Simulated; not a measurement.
With DFT-PBE+D3(BJ) with PAW potentials, PbS in the orthorhombic phase (Cmcm; Pb on 4c, S on 4c) relaxes to a = 4.112 Å, b = 11.626 Å, c = 4.268 Å. Pb has 5 nearest neighbours from 2.70 Å (square pyramidal); S has 5 nearest neighbours from 2.70 Å (square pyramidal). Its formation energy from the elements is -0.56 eV/atom, with no fitted shifts.

It is gapped at this level: 1.05 eV (smallest direct gap 1.06 eV). HSE06 on the same cell gives 1.59 eV. Gap from PBE+D3(BJ) with spin–orbit coupling: 0.69 eV. The electron mass is 0.15, 0.15, 0.22 mₑ (principal values). The hole mass is 0.12, 0.17, 1.1 mₑ (principal values).

Without the LO–TO term the highest mode at Γ lies at 6.27 THz. Bader charges are Pb +0.96, S -0.96 e.

The workflow started from a Materials Project entry (that database holds measured and hypothetical structures alike); the Crystallography Open Database copy checked does not list it. It is not the phase usual at ambient conditions (space group No. 225). The cell was relaxed with PBE+D3(BJ) under the symmetry of its start; whether a distortion lowers the energy is not shown. The references are the lowest solids computed at this level, not always the standard phases. Scalar-relativistic: spin–orbit coupling is off unless named, which matters more the heavier the elements.

Potentials: the later of the program's two PAW sets.
